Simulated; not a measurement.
hypothetical SnO2 (space group P4_2/nmc)

```yaml
crystal:
  lattice:
    - [7.11555, 0.00000, 0.00000]
    - [3.55777, 3.55777, 0.00000]
    - [0.00000, 0.00000, 5.40266]
  atoms:
    - { symbol: Sn, position: [0.00000, 0.00000, 0.00000] }
    - { symbol: Sn, position: [0.50000, 0.00000, 0.00000] }
    - { symbol: Sn, position: [0.00000, 0.50000, 0.50000] }
    - { symbol: Sn, position: [0.50000, 0.50000, 0.50000] }
    - { symbol: O, position: [0.75000, 0.50000, 0.18202] }
    - { symbol: O, position: [0.25000, 0.50000, 0.18202] }
    - { symbol: O, position: [0.75000, 0.50000, 0.68202] }
    - { symbol: O, position: [0.25000, 0.50000, 0.68202] }
    - { symbol: O, position: [0.25000, 0.00000, 0.31798] }
    - { symbol: O, position: [0.75000, 0.00000, 0.31798] }
    - { symbol: O, position: [0.25000, 0.00000, 0.81798] }
    - { symbol: O, position: [0.75000, 0.00000, 0.81798] }
```

The atoms are displaced by Q × the pattern below (from a DFPT mode at M = (0.5, 0.5, 0.0), largest move 1; Q in Å), at fixed cell. It is one choice among 2 degenerate patterns. (q is in reciprocal vectors of the primitive cell; the cell shown is doubled to hold the pattern.)

| atom | x | y | z |
|---|---|---|---|
| Sn1 | 0.000 | 0.000 | 0.632 |
| Sn2 | 0.000 | 0.000 | -0.632 |
| O5 | 0.000 | 0.526 | 0.000 |
| O6 | 0.000 | -0.526 | 0.000 |
| O7 | 0.000 | 1.000 | 0.000 |
| O8 | 0.000 | -1.000 | 0.000 |
| O9 | -1.000 | 0.000 | 0.000 |
| O10 | 1.000 | 0.000 | 0.000 |
| O11 | -0.526 | 0.000 | 0.000 |
| O12 | 0.526 | 0.000 | 0.000 |

Atoms not listed stay in place.

Computed with PBEsol (plane waves to 420 eV, PAW, scalar-relativistic). k mesh 9×9×6 (Γ-centred), Fermi-Dirac smearing 0.05 eV. Energies are smeared free energies. SnO2 was placed on the given prototype; in this space group it isn't among the measured cells at hand, so it is a hypothetical phase, unless it forms under other conditions; the measured ambient cells at hand have space group No. 136. SnO2 was relaxed with its symmetry unable to fall. ΔE is measured from the undisplaced structure.

```json
[
 {"Q (Å)": "-0.4400", "ΔE (meV/cell)": "539"},
 {"Q (Å)": "-0.3667", "ΔE (meV/cell)": "withheld"},
 {"Q (Å)": "-0.2933", "ΔE (meV/cell)": "-230"},
 {"Q (Å)": "-0.2200", "ΔE (meV/cell)": "-219"},
 {"Q (Å)": "-0.1467", "ΔE (meV/cell)": "-126"},
 {"Q (Å)": "-0.0733", "ΔE (meV/cell)": "-36"},
 {"Q (Å)": "0.0000", "ΔE (meV/cell)": "0"},
 {"Q (Å)": "0.0733", "ΔE (meV/cell)": "-36"},
 {"Q (Å)": "0.1467", "ΔE (meV/cell)": "-126"},
 {"Q (Å)": "0.2200", "ΔE (meV/cell)": "-219"},
 {"Q (Å)": "0.2933", "ΔE (meV/cell)": "-230"},
 {"Q (Å)": "0.3667", "ΔE (meV/cell)": "withheld"},
 {"Q (Å)": "0.4400", "ΔE (meV/cell)": "539"}
]
```

Fit an even polynomial form (powers 2, 4) to the given rows and predict ΔE at Q = 0.3667.

Least squares on the 11 given rows: ΔE = (-7002)·Q² + (50540)·Q⁴, in meV/cell with Q in Å; root-mean-square residual 1.1 meV/cell. At 0.3667 the fit gives -28 meV/cell; the calculation gives -35 meV/cell, so the interpolation is off by 7 (+20.0 %). The quadratic term alone would give -942 meV/cell: it is negative, as the undisplaced cell is unstable along this move.

(For displaced atoms, the force is minus the slope of the energy, and its curvature is a force constant, which sets phonon frequencies.)
